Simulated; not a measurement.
MnO$_{2}$ in space group Pnma (No. 62; Mn on 4c, O on 4c, O on 4c) under volume change, the unnamed program at the r²SCAN level (PAW), shape and atoms relaxed at each volume.

| V (Å³/atom) | E − E(relaxed) (meV/atom) | P (GPa) | gap on the k-mesh (eV) |
|---|---|---|---|
| 8.982 | 37.0 | 14.52 | 1.38 |
| 9.279 | 15.6 | 8.84 | 1.41 |
| 9.575 | 3.8 | 4.11 | 1.42 |
| 9.871 | 0.0 | 0.00 | 1.42 |
| 10.167 | 3.6 | -3.85 | 1.40 |
| 10.463 | 13.9 | -7.18 | 1.38 |
| 10.759 | 30.0 | -10.14 | 1.35 |

### Question
What does a third-order Birch–Murnaghan fit give for V₀, B₀ and B′?

### Answer
V₀ = 9.86 Å³/atom, B₀ = 134 GPa, B′ = 3.2.

The first step of the workflow began from a Materials Project structure, measured or hypothetical; the Crystallography Open Database files this formula in space group No. 62, but the cells were not matched. It is not the phase usual at ambient conditions (space group No. 136). Symmetry was held in the r²SCAN relaxation, as lowered by the spin order; its stability against distortions is not shown here. Magnetic state: antiferromagnetic, chosen from 4 collinear starts compared on coarse meshes (ties went to the first, and starts can fall back to one state), not a proven ground state. Other orbital occupations within this spin state were not tried. No Hubbard U is applied.

Potentials: the later of the program's two PAW sets.
